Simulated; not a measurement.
The relaxed structure here is a generated cell of BP: the first start was made by placing the elements on the sites of a structure type, and the end was not matched to a known phase here, so it may be hypothetical. Known forms of BP include space group No. 216.

One stationary structure of BP. Space group I4mm (No. 107). All values below come from PBE (plane waves to 420 eV, PAW, scalar-relativistic).

```cif
data_B2P2
_chemical_formula_sum 'P2 B2'
_space_group_name_H-M_alt 'I4mm'
_space_group_IT_number 107
_space_group_name_Hall 'I 4 -2'
_cell_length_a 2.88349
_cell_length_b 2.88349
_cell_length_c 5.16585
_cell_angle_alpha 90.000
_cell_angle_beta 90.000
_cell_angle_gamma 90.000
loop_
_atom_site_label
_atom_site_type_symbol
_atom_site_symmetry_multiplicity
_atom_site_Wyckoff_symbol
_atom_site_fract_x
_atom_site_fract_y
_atom_site_fract_z
_atom_site_occupancy
P1 P 2 a 0.00000 0.00000 0.45074 1
B1 B 2 a 0.00000 0.00000 0.07187 1
```
(The calculation used a cell of 2 atoms; values per cell refer to that cell.)

```yaml
volume_per_atom: 10.74 Å³
band_gap: no gap (metallic)
Density of states at the Fermi level: about 0.25 states/eV/atom (0.05 eV Fermi–Dirac broadening, 23×23×23 k-mesh)
shortest_distances: B–P 1.96 Å; P–P 2.88 Å; B–B 2.88 Å
k-mesh: 23×23×23
```

Band energies at high-symmetry points (eV from the Fermi level; labels of this space group; no spin-orbit coupling), from −5 eV up to 0.9 eV:

| point | energies |
|---|---|
| Γ | -0.52 0.28 0.28 |
| X | -3.73 -2.53 |
| P | -0.20 |
| N | -3.04 |
| M | -2.18 -2.18 |
| S | -0.39 |
| S0 | -0.39 |
| R | -4.67 0.78 |

No spin polarisation in the result.

The run could not lose the symmetry of its start: the end is stationary, and may be a saddle point rather than a minimum.

It was reached from a disturbed copy of a Fm-3m (No. 225) cell (rock salt type), against which it lies -0.28 eV/atom.
